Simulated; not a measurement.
With PBE in a plane-wave PAW code, Cr3BPd in the cubic phase (Pm-3m; Cr on 3c, Pd on 1a, B on 1b) relaxes to a = 3.903 Å. Pd has 12 nearest neighbours from 2.76 Å (cuboctahedral); B has 6 nearest neighbours from 1.95 Å (octahedral). Its formation energy from the elements is 0.24 eV/atom, with no fitted shifts.

Electronic character: metallic (no gap). Gap from PBE with spin–orbit coupling: none (metallic). The magnetic state found is non-magnetic (starting moments vanished).

An equation-of-state fit gives a bulk modulus of 212 GPa.

The start of the workflow was typed in or built on a structure type; neither database checked (COD, Materials Project) lists it. Whether it is the stable phase at ambient conditions was not checked. The cell was relaxed with PBE under the symmetry of its start; its stability against distortions is not shown here. The workflow began spin-polarised and lost its moments. The volume moved by -19 % from the start of the relaxation. Its formation energy is positive at this level, so the cell may be metastable or incomplete. The references are the lowest solids computed at this level, not always the standard phases. Spin–orbit coupling is left out wherever it is not named.

Potentials: the earlier of the program's two PAW sets.
